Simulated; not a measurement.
Input:

Input:
```yaml
crystal:
  lattice:
    - [-2.9697141482, 2.9697141482, 5.890831644]
    - [2.9697141482, -2.9697141482, 5.890831644]
    - [2.9697141482, 2.9697141482, -5.890831644]
  atoms:
    - { symbol: Zn, position: [0.0, 0.0, 0.0] }
    - { symbol: Si, position: [0.5, 0.5, 0.0] }
    - { symbol: Cu, position: [0.75, 0.25, 0.5] }
    - { symbol: Cu, position: [0.25, 0.75, 0.5] }
    - { symbol: Te, position: [0.3877450256, 0.8738503311, 0.0] }
    - { symbol: Te, position: [0.1261496689, 0.1261496689, 0.5138946945] }
    - { symbol: Te, position: [0.8738503311, 0.3877450256, 0.0] }
    - { symbol: Te, position: [0.6122549744, 0.6122549744, 0.4861053055] }
kpoints:
  mp_grid: { grid: [5, 5, 5] }
hamiltonian:
  xc: hse06
  pseudopotentials: { kind: paw }
scf:
  occupations: { method: gaussian, width: 0.01 }
relax:
  f_tol: 0.01
  max_steps: 60
  cell: { stress_tol: 0.016 }
output: { eigenvalues: true }
```

Output (shortened):

```
Pseudopotential: Zn, paw, valence charge 12
Pseudopotential: Si, paw, valence charge 4
Pseudopotential: Cu, paw, valence charge 19
Pseudopotential: Te, paw, valence charge 16
Functional definition: HSE06
Crystal: 8 atoms, lattice volume = 207.810 Å³
Basis set: ecut = 420 eV, 4055 PW (Γ), exchange–correlation on 100×100×100 points (8 copies of the dense FFT grid, shifted against one another)
Bands: 71, of which v1, the nominal top of the filled ones, is band 59 counted from 1 (58 counted from 0)
Symmetry: 8 space group operations
Space group: I-42m (ITA 121), of the structure as read, at distance tolerance 5.9e-5 Å
k-points: 18 of 125 (time reversal used)
SCF 1 converged in 13 iterations: F = -45126.321372 eV  dr2 = 4.63e-12
hybrid outer loop: the threshold that the exchange_consistency test goes by (8.19e-10 eV …
Crystal: 8 atoms, lattice volume = 207.810 Å³
Exchange kernel: α = 0.2500, screened, ω = 0.2079 Å⁻¹, Wigner–Seitz truncation, v(0) = 1046.9299 eV·Å³, q-mesh 5×5×5, nearest image of the exchange supercell L …
Frozen-core exchange: fock
SCF 2 stopped early in 10 iterations: F = -45143.300450 eV  dr2 = 5.33e-6
  Residual-converged pass: ⟨swp⟩=4.5  Hψ=3971  notcnv=0  max |occ|·‖R‖ = 6.6e-6 eV (tolerance 6.7e-6 eV)  dr2=5.33e-6  dr2_onsite=1.14e-7  max |Δocc| = 0.0e0
hybrid outer 1: dexx = +5.113e-2 eV, tail = 4.07e-4 eV
Crystal: 8 atoms, lattice volume = 207.810 Å³
Exchange kernel: α = 0.2500, screened, ω = 0.2079 Å⁻¹, Wigner–Seitz truncation, v(0) = 1046.9299 eV·Å³, q-mesh 5×5×5, nearest image of the exchange supercell L …
Frozen-core exchange: fock
SCF 3 stopped early in 7 iterations: F = -45143.300284 eV  dr2 = 1.18e-9
  Residual-converged pass: ⟨swp⟩=3.1  Hψ=3064  notcnv=0  max |occ|·‖R‖ = 8.0e-7 eV (tolerance 8.6e-7 eV)  dr2=1.19e-9  dr2_onsite=2.56e-10  max |Δocc| = 0.0e0
hybrid outer 2: dexx = +2.656e-6 eV, tail = 1.50e-7 eV, Δε = 4.78e-3 eV (about 1.65e-4 eV left of the loop's levels), ΔF = 3.37e-3 eV/Å (tail 1.12e-3)
Crystal: 8 atoms, lattice volume = 207.810 Å³
Exchange kernel: α = 0.2500, screened, ω = 0.2079 Å⁻¹, Wigner–Seitz truncation, v(0) = 1046.9299 eV·Å³, q-mesh 5×5×5, nearest image of the exchange supercell L …
Frozen-core exchange: fock
SCF 4 stopped early in 4 iterations: F = -45143.300285 eV  dr2 = 1.36e-11
  Residual-converged pass: ⟨swp⟩=5.0  Hψ=4940  notcnv=0  max |occ|·‖R‖ = 7.8e-9 eV (tolerance 1.0e-8 eV)  dr2=1.45e-11  dr2_onsite=1.57e-12  max |Δocc| = 0.0e0
hybrid outer 3: dexx = +3.128e-9 eV, tail = 8.95e-11 eV, Δε = 2.19e-4 eV (about 9.18e-6 eV left of the loop's levels), ΔF = 9.91e-5 eV/Å (tail 2.20e-5)
Crystal: 8 atoms, lattice volume = 207.810 Å³
Exchange kernel: α = 0.2500, screened, ω = 0.2079 Å⁻¹, Wigner–Seitz truncation, v(0) = 1046.9299 eV·Å³, q-mesh 5×5×5, nearest image of the exchange supercell L …
Frozen-core exchange: fock
SCF 5 converged in 2 iterations: F = -45143.300285 eV  dr2 = 5.70e-13
  Residual-converged pass: ⟨swp⟩=4.0  Hψ=3985  notcnv=0  max |occ|·‖R‖ = 9.4e-9 eV (tolerance 1.0e-8 eV)  dr2=6.00e-13  dr2_onsite=9.14e-14  max |Δocc| = 0.0e0
hybrid outer 4: dexx = +2.160e-12 eV, tail = 1.37e-12 eV, Δε = 2.17e-6 eV (about 2.74e-7 eV left of the loop's levels), ΔF = 4.07e-6 eV/Å (tail 2.30e-6)
relax step   1: F+E_penalty+E_count = -45143.30028478 eV  Δ(F+E_penalty+E_count) = +0.000e0 eV  max|allowed force component| = 3.385e-1 eV/Å  Δτ_max = 0.0000 Å  P = +1.820 GPa  Ω = 207.810 Å³  (36 SCF iters, accepted)
Crystal: 8 atoms, lattice volume = 215.586 Å³
Basis set: ecut = 420 eV, 4187 PW (Γ), exchange–correlation on 100×100×100 points (8 copies of the dense FFT grid, shifted against one another)
[...]
hybrid outer 1: dexx = +6.026e-2 eV, tail = 2.17e-4 eV
Crystal: 8 atoms, lattice volume = 215.478 Å³
Exchange kernel: α = 0.2500, screened, ω = 0.2079 Å⁻¹, Wigner–Seitz truncation, v(0) = 1046.9304 eV·Å³, q-mesh 5×5×5, nearest image of the exchange supercell L …
Frozen-core exchange: fock
SCF 11 stopped early in 7 iterations: F = -45143.375648 eV  dr2 = 3.14e-10
  Residual-converged pass: ⟨swp⟩=3.3  Hψ=3043  notcnv=0  max |occ|·‖R‖ = 6.0e-7 eV (tolerance 6.1e-7 eV)  dr2=3.04e-10  dr2_onsite=1.85e-11  max |Δocc| = 0.0e0
hybrid outer 2: dexx = +3.815e-6 eV, tail = 5.17e-8 eV, Δε = 3.00e-3 eV (about 5.81e-5 eV left of the loop's levels), ΔF = 1.03e-1 eV/Å (tail 9.51e-3)
Crystal: 8 atoms, lattice volume = 215.478 Å³
Exchange kernel: α = 0.2500, screened, ω = 0.2079 Å⁻¹, Wigner–Seitz truncation, v(0) = 1046.9304 eV·Å³, q-mesh 5×5×5, nearest image of the exchange supercell L …
Frozen-core exchange: fock
SCF 12 converged in 4 iterations: F = -45143.375649 eV  dr2 = 4.38e-12
  Residual-converged pass: ⟨swp⟩=5.0  Hψ=4779  notcnv=0  max |occ|·‖R‖ = 9.8e-9 eV (tolerance 1.0e-8 eV)  dr2=4.99e-12  dr2_onsite=1.29e-12  max |Δocc| = 0.0e0
hybrid outer 3: dexx = +7.570e-10 eV, tail = 3.28e-11 eV, Δε = 3.08e-5 eV (about 9.85e-7 eV left of the loop's levels), ΔF = 1.62e-3 eV/Å (tail 2.04e-4)
relax step   3: F+E_penalty+E_count = -45143.37564901 eV  Δ(F+E_penalty+E_count) = -2.373e-3 eV  max|allowed force component| = 4.818e-3 eV/Å  Δτ_max = 0.0109 Å  P = -0.039 GPa  Ω = 215.478 Å³  energy of the carried Pulay correction = -3.835e-3 eV  (18 SCF iters, accepted)
Crystal: 8 atoms, lattice volume = 215.355 Å³
Basis set: ecut = 420 eV, 4197 PW (Γ), exchange–correlation on 100×100×100 points (8 copies of the dense FFT grid, shifted against one another)
Exchange kernel: α = 0.2500, screened, ω = 0.2079 Å⁻¹, Wigner–Seitz truncation, v(0) = 1046.9304 eV·Å³, q-mesh 5×5×5, nearest image of the exchange supercell L …
Frozen-core exchange: fock
hybrid outer loop: the threshold that the exchange_consistency test goes by (8.19e-10 eV …
SCF 13 stopped early in 6 iterations: F = -45143.375731 eV  dr2 = 2.95e-7
  Residual-converged pass: ⟨swp⟩=3.1  Hψ=3255  notcnv=0  max |occ|·‖R‖ = 6.4e-6 eV (tolerance 6.7e-6 eV)  dr2=2.97e-7  dr2_onsite=2.21e-8  max |Δocc| = 0.0e0
hybrid outer 1: dexx = +9.868e-4 eV, tail = 6.78e-6 eV
Crystal: 8 atoms, lattice volume = 215.355 Å³
Exchange kernel: α = 0.2500, screened, ω = 0.2079 Å⁻¹, Wigner–Seitz truncation, v(0) = 1046.9304 eV·Å³, q-mesh 5×5×5, nearest image of the exchange supercell L …
Frozen-core exchange: fock
SCF 14 stopped early in 7 iterations: F = -45143.375763 eV  dr2 = 2.83e-11
  Residual-converged pass: ⟨swp⟩=4.0  Hψ=3771  notcnv=0  max |occ|·‖R‖ = 1.7e-7 eV (tolerance 1.9e-7 eV)  dr2=3.16e-11  dr2_onsite=8.09e-12  max |Δocc| = 0.0e0
hybrid outer 2: dexx = +1.642e-7 eV, tail = 5.32e-9 eV, Δε = 9.05e-4 eV (about 3.46e-5 eV left of the loop's levels), ΔF = 4.97e-3 eV/Å (tail 8.77e-4)
Crystal: 8 atoms, lattice volume = 215.355 Å³
Exchange kernel: α = 0.2500, screened, ω = 0.2079 Å⁻¹, Wigner–Seitz truncation, v(0) = 1046.9304 eV·Å³, q-mesh 5×5×5, nearest image of the exchange supercell L …
Frozen-core exchange: fock
SCF 15 converged in 2 iterations: F = -45143.375763 eV  dr2 = 5.82e-12
  Residual-converged pass: ⟨swp⟩=5.0  Hψ=4859  notcnv=0  max |occ|·‖R‖ = 9.4e-9 eV (tolerance 1.0e-8 eV)  dr2=5.00e-12  dr2_onsite=9.05e-13  max |Δocc| = 0.0e0
hybrid outer 3: dexx = +1.853e-11 eV, tail = 1.88e-11 eV, Δε = 1.31e-5 eV (about 1.80e-6 eV left of the loop's levels), ΔF = 6.99e-5 eV/Å (tail 2.65e-5)
relax step   4: F+E_penalty+E_count = -45143.37576300 eV  Δ(F+E_penalty+E_count) = -1.140e-4 eV  max|allowed force component| = 2.292e-3 eV/Å  Δτ_max = 0.0006 Å  P = -0.004 GPa  Ω = 215.355 Å³  energy of the carried Pulay correction = -3.775e-3 eV  (15 SCF iters, accepted)
Crystal: 8 atoms, lattice volume = 215.355 Å³
Exchange kernel: α = 0.2500, screened, ω = 0.2079 Å⁻¹, Wigner–Seitz truncation, v(0) = 1046.9304 eV·Å³, q-mesh 5×5×5, nearest image of the exchange supercell L …
Frozen-core exchange: fock
hybrid outer loop: the threshold that the exchange_consistency test goes by (8.19e-10 eV …
SCF 16 stopped early in 8 iterations: F = -45143.379493 eV  dr2 = 2.71e-10
  Residual-converged pass: ⟨swp⟩=3.0  Hψ=2869  notcnv=0  max |occ|·‖R‖ = 4.1e-7 eV (tolerance 4.7e-7 eV)  dr2=2.74e-10  dr2_onsite=2.24e-12  max |Δocc| = 0.0e0
hybrid outer 1: dexx = +4.402e-6 eV, tail = 1.95e-7 eV
Crystal: 8 atoms, lattice volume = 215.355 Å³
Exchange kernel: α = 0.2500, screened, ω = 0.2079 Å⁻¹, Wigner–Seitz truncation, v(0) = 1046.9304 eV·Å³, q-mesh 5×5×5, nearest image of the exchange supercell L …
Frozen-core exchange: fock
SCF 17 converged in 5 iterations: F = -45143.379496 eV  dr2 = 5.97e-12
  Residual-converged pass: ⟨swp⟩=5.0  Hψ=4576  notcnv=0  max |occ|·‖R‖ = 8.4e-9 eV (tolerance 1.0e-8 eV)  dr2=6.73e-12  dr2_onsite=1.42e-12  max |Δocc| = 0.0e0
hybrid outer 2: dexx = +1.494e-9 eV, tail = 6.28e-11 eV, Δε = 1.61e-4 eV (about 3.76e-6 eV left of the loop's levels), ΔF = 1.73e-4 eV/Å (tail 6.93e-4)
relax step   5: F+E_penalty+E_count = -45143.37949575 eV  Δ(F+E_penalty+E_count) = -3.733e-3 eV  max|allowed force component| = 2.464e-3 eV/Å  Δτ_max = 0.0000 Å  P = -0.009 GPa  Ω = 215.355 Å³  stress off target by 9.90e-3 GPa  SCF on the basis re-selected at …
hybrid SCF converged: 2 outer / 13 inner (+0 warm-up), last move |dexx| = 1.49e-9 eV, tail = 6.28e-11 eV
Stability not checked (fock_operator)
Free energy (F): -45143.379496 eV
Frozen-core exchange: fock
Harris-Foulkes:  -45143.379496 eV  (|F-HF|=2.62e-10)
Internal energy: -45143.379496 eV  (E = F + TS)
E sigma→0 (E₀):  -45143.379496 eV
Fermi energy:    8.324701 eV
--- Per-component energies (eV) ---
  E_band       = -2344.665626
  E_kinetic    = 1493.883301
  E_local      = -19651.654063  (includes V_loc(G=0)·N_el)
  E_nonlocal   = 214.029376
  E_hartree    = 9773.770559
  E_xc         = -694.620532
  E_vxc        = -594.290181  (∫ρ·V_xc dr)
  E_exx        = -446.899785  (= α·E_x^exact, valence–valence)
  E_paw        = -24093.722267  (= ΣΔE_a)
  E_vpaw       = -2460.375201  (= ΣTr[D̂ρ^β])
  E_aug_tail   = -0.000533  (compensation charges beyond the density's cutoff)
  E_ewald      = -11737.573734
  E_core_change = -0.591818  (= ΣΔE_core)
  E_smearing   =  0.000000  (= −TS)
  E_closure    = 0.000001  (closes the sum)
  Σ components = -45143.379496   (vs F -45143.379496, Δ=7.28e-12)
--- Forces (eV/Å), atoms counted from 1 ---
  atom   1  Zn     0.00000000     0.00000000     0.00000000
  atom   2  Si     0.00000000     0.00000000     0.00000000
  atom   3  Cu     0.00000000     0.00000000     0.00000000
  atom   4  Cu     0.00000000     0.00000000     0.00000000
  atom   5  Te     0.00016995    -0.00016995    -0.00246396
  atom   6  Te    -0.00016995    -0.00016995     0.00246396
  atom   7  Te    -0.00016995     0.00016995    -0.00246396
  atom   8  Te     0.00016995     0.00016995     0.00246396
  max |Σ_I F_I| component: 5.54e-17 eV/Å
--- Stress (GPa, compression-positive) ---
       -0.009239       0.000000       0.000000
        0.000000      -0.009239       0.000000
        0.000000       0.000000      -0.009901
  P = ⅓ Tr σ = -0.0095 GPa (-0.095 kbar)
--- Band table (eV; the first three rows and the last of 18) ---
  k-point 0: bands = ["-109.6013", "-109.6013", "-65.4489", "-65.4489", "-65.4486", "-65.4486", "-65.4058", "-65.4058", "-31.5311", "-31.5303", "-31.5288", "-31.5288", "-31.4927", "-31.4927", "-31.4908", "-31.4908", "-31.4536", "-31.4536", "-31.4536", …
  k-point 1: bands = ["-109.6013", "-109.6013", "-65.4489", "-65.4488", "-65.4488", "-65.4486", "-65.4058", "-65.4058", "-31.5310", "-31.5301", "-31.5290", "-31.5289", "-31.4926", "-31.4922", "-31.4912", "-31.4909", "-31.4538", "-31.4536", "-31.4535", …
  k-point 2: bands = ["-109.6013", "-109.6013", "-65.4490", "-65.4490", "-65.4486", "-65.4486", "-65.4058", "-65.4058", "-31.5310", "-31.5297", "-31.5292", "-31.5291", "-31.4926", "-31.4923", "-31.4911", "-31.4910", "-31.4538", "-31.4536", "-31.4536", …
  k-point 17: bands = ["-109.6013", "-109.6013", "-65.4489", "-65.4489", "-65.4487", "-65.4487", "-65.4058", "-65.4058", "-31.5322", "-31.5291", "-31.5289", "-31.5288", "-31.4929", "-31.4921", "-31.4910", "-31.4910", "-31.4541", "-31.4536", "-31.4536", …
--- Relaxed structure (4 steps of the walk, 4 accepted, 1 SCFs on fresh bases) ---
  F+E_penalty+E_count = -45143.37949575 eV   max|allowed force component| = 2.464e-3 eV/Å   (the final SCF, on the basis selected at the relaxed cell)
  cell:  # Å, volume = 215.3548 Å³
    - [-2.999221693068844, 2.999221693068844, 5.985182351290158]
    - [2.999221693068844, -2.999221693068844, 5.985182351290158]
    - [2.999221693068844, 2.999221693068844, -5.985182351290158]
  atoms:
    - { symbol: Zn, position: [0.0, 0.0, 0.0] }
    - { symbol: Si, position: [0.5000000000000001, 0.5000000000000001, -7.062682671314005e-19] }
    - { symbol: Cu, position: [0.7500000000000002, 0.25, 0.5000000000000001] }
    - { symbol: Cu, position: [0.25, 0.7500000000000002, 0.5000000000000001] }
    - { symbol: Te, position: [0.3885140243699782, 0.867210440447652, 0.0] }
    - { symbol: Te, position: [0.1327895595523479, 0.1327895595523479, 0.5213035839223261] }
    - { symbol: Te, position: [0.867210440447652, 0.3885140243699782, 0.0] }
    - { symbol: Te, position: [0.6114859756300219, 0.6114859756300219, 0.47869641607767394] }
```

The workflow started from a Materials Project entry (that database holds measured and hypothetical structures alike); the Crystallography Open Database copy checked does not list it. Its standing as an ambient phase is unchecked. The cell was relaxed with HSE06 under the symmetry of its start; its stability against distortions is not shown here. No spin polarisation was allowed. Scalar-relativistic: spin–orbit coupling is off unless named, which matters more the heavier the elements.

Potentials: the later of the program's two PAW sets.

The program is a plane-wave DFT code.
